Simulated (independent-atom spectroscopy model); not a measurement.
**X-ray fluorescence of Rb₂MoO₄**

Material: Rb₂MoO₄, density 3.878 g/cm³ (from a cell in the Crystallography Open Database). Calculated with the Sherman equation for a thick sample under monochromatic light: primary fluorescence only, ideal detector. Only a fixed set of main lines is modelled (Kα, Kβ; from Sc Lℓ, Lη, Lα, Lβ1-4,6,15, Lγ1-3; from Gd Mα and Mβ, which are rough), and Siegbahn partners within 80 eV are merged at their weighted mean. Lines under 1 keV or 0.3 % are left out.

Input settings:

```yaml
task: "xrf"
elements: ["Rb", "Mo", "O"]
counts: [2, 1, 4]
density: 3.878   # g/cm^3
photon_energy: 40.0   # keV
incidence_angle: 60   # deg
take_off_angle: 40   # deg
```

Conditions: 40 keV photons, incidence 60°, take-off 40° from the surface.

```
energy (keV)  assignment  relative intensity  depth (μm)
      13.375    Rb Kα1,2               100.0          53
      14.958    Rb Kβ1,3                19.7          66
      15.185      Rb Kβ2                 2.3          68
      17.374      Mo Kα2                17.1          29
      17.479      Mo Kα1                33.0          30
      19.601    Mo Kβ1,3                10.9          38
      19.965      Mo Kβ2                 1.7          40
```

The depth is the 1/e sampling depth of each line in this geometry.

No peak is listed for O: its lines are not excited, lie outside the range or fall under the cut.
